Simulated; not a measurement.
Cs2TaCl6 in space group Fm-3m (No. 225; Cs on 8c, Ta on 4a, Cl on 24e) at seven volumes, the unnamed program at the r²SCAN level (PAW), atoms relaxed at each in a fixed cubic cell. One row is withheld.

```json
[
 {"V (Å³/atom)": "28.149", "P (GPa)": "1.64"},
 {"V (Å³/atom)": "29.077", "P (GPa)": "0.97"},
 {"V (Å³/atom)": "30.005", "P (GPa)": "0.46"},
 {"V (Å³/atom)": "30.933", "P (GPa)": "0.01"},
 {"V (Å³/atom)": "31.861", "P (GPa)": "-0.30"},
 {"V (Å³/atom)": "32.789", "P (GPa)": "?"},
 {"V (Å³/atom)": "33.717", "P (GPa)": "-0.79"}
]
```

Fit the shown pressures and predict the withheld one.

P = (3/2)B₀(x^(7/2) − x^(5/2))[1 + (3/4)(B′ − 4)(x − 1)] with x = (V₀/V)^(2/3). Least squares on the six rows gives V₀ = 30.996 Å³/atom, B₀ = 12.4 GPa, B′ = 6.62. At V = 32.789, x = 0.9632 and P = -0.58 GPa. The run itself gave -0.59 GPa.

The workflow started from an entry of the Crystallography Open Database (COD, 200 K). Its standing as an ambient phase is unchecked. Symmetry was held in the r²SCAN relaxation; whether a distortion lowers the energy is not shown. The run is not spin-polarised, though Ta⁴⁺ is 5d¹ with one unpaired electron: the pressures and the fit are those of a non-magnetic state, and a spin-polarised one was not tried. Scalar-relativistic: spin–orbit coupling is off unless named, which matters more the heavier the elements.

Potentials: the later of the program's two PAW sets.
